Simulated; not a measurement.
SiS2 in space group Ibam (No. 72; Si on 4a, S on 8j) is relaxed with plane-wave PAW PBE. What lattice parameters of the conventional cell result?

a = 6.372 Å, b = 11.105 Å, c = 5.592 Å.

Give the free coordinates with the occupied sites.

In one choice of origin and axes:

```json
[
 {"atom": "Si", "site": "4a", "symmetry": "222", "x": "0.0000", "y": "0.0000", "z": "0.2500"},
 {"atom": "S", "site": "8j", "symmetry": "..m", "x": "0.1814", "y": "0.1038", "z": "0.0000"}
]
```

Is it a metal or does it have a gap at this level?

A gap of 3.09 eV, indirect.

The cell was relaxed with PBE under the symmetry of its start. The volume lies over 15 % above that of the usual cell of this phase: another minimum, or an error of the functional. A crystal of weakly bound chains computed without a dispersion correction: the cell and the soft elastic constants depend strongly on that.

Potentials: the later of the program's two PAW sets.
